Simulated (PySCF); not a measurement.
**What different calculations give for C3H8O2Si (SMILES CC(=O)C[SiH2]O)**

| quantity | value | level | conditions |
|---|---|---|---|
| highest occupied level | -11.49 eV | HF/def2-TZVP, PySCF | [1] |
| highest occupied level | -11.49 eV | HF/def2-TZVP, PySCF | [2] |
| highest occupied level | -6.12 eV | PBE/def2-TZVP, PySCF | [1] |
| highest occupied level | -6.11 eV | PBE/def2-TZVP, PySCF | [2] |
| orbital gap | 14.63 eV | HF/def2-TZVP, PySCF | [1] |
| orbital gap | 14.63 eV | HF/def2-TZVP, PySCF | [2] |
| orbital gap | 4.12 eV | PBE/def2-TZVP, PySCF | [1] |
| orbital gap | 4.08 eV | PBE/def2-TZVP, PySCF | [2] |

[1] gas phase, geometry PBE0-D3(BJ)/def2-SVP. [2] gas phase, geometry r2SCAN-D4/def2-SVP.

Read each number with its level of theory.
